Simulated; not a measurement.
MgTe:
```
CELL_PARAMETERS angstrom
      4.17903     0.00000     0.00000
     -2.08951     3.61914     0.00000
      0.00000     0.00000     6.81447
ATOMIC_POSITIONS crystal
  Mg 0.00000 0.00000 0.50000
  Mg 0.00000 0.00000 0.00000
  Te 0.33333 0.66667 0.25000
  Te 0.66667 0.33333 0.75000
```

Relaxed with PBEsol. Independent-particle spectrum: no excitons, no local fields, no scissors shift; 0.1 eV broadening; ε₁ of the summed bands alone.

### Question
Tabulate the dielectric function from plane-wave PAW PBEsol.

### Answer


```csv
E (eV),ε₁ xx,ε₂ xx,ε₁ zz,ε₂ zz
0.0,9.73,0.00,9.99,0.00
0.4,9.82,0.00,10.09,0.00
0.8,10.09,0.00,10.38,0.00
1.2,10.60,0.00,10.93,0.00
1.6,11.49,0.00,11.87,0.00
2.0,13.21,0.03,13.68,0.20
2.4,16.46,1.12,16.59,0.64
2.8,19.40,7.59,24.05,7.71
3.2,14.76,9.54,13.20,17.45
3.6,14.89,15.75,8.26,18.06
4.0,8.54,21.63,2.84,19.11
4.4,0.62,18.43,3.19,11.21
4.8,-1.04,16.31,1.30,15.45
5.2,-2.86,14.68,-0.91,16.06
5.6,-6.01,11.95,-5.35,12.77
6.0,-6.49,7.83,-6.85,9.27
6.4,-5.12,5.91,-6.32,6.13
6.8,-4.74,4.80,-5.73,4.57
7.2,-4.23,3.83,-4.54,3.15
7.6,-3.84,3.12,-3.62,2.71
8.0,-3.31,2.48,-3.20,2.31
8.4,-3.00,2.11,-2.85,2.06
8.8,-2.69,1.65,-2.59,1.67
9.2,-2.33,1.31,-2.31,1.39
9.6,-1.98,1.08,-2.02,1.06
10.0,-1.72,0.93,-1.65,0.87
10.4,-1.48,0.80,-1.40,0.84
10.8,-1.27,0.72,-1.26,0.76
11.2,-1.11,0.60,-1.12,0.66
11.6,-0.94,0.51,-0.95,0.52
12.0,-0.77,0.44,-0.76,0.45
```

### Question
From ε at 2.2 eV (xx: 14.59 + 0.57i), find n, k, the normal reflectivity and the absorption coefficient.

### Answer
n = 3.82, k = 0.075, R = 34 %, α = 2kE/ħc = 17000 cm⁻¹.

With all bands, ε∞ without local fields is 9.81 (xx = yy), 10.1 (zz). DFPT, with local fields, gives 9.00 (xx = yy), 9.19 (zz).

Space group P6_3/mmc (NiAs type). The first step of the workflow began from a Materials Project structure, measured or hypothetical; the Crystallography Open Database copy checked does not list it. COD files the formula under space group No. 186. Its standing as an ambient phase is unchecked. The cell was relaxed with PBEsol under the symmetry of its start; its stability against distortions is not shown here. Spin–orbit coupling is left out wherever it is not named.

Potentials: the later of the program's two PAW sets.
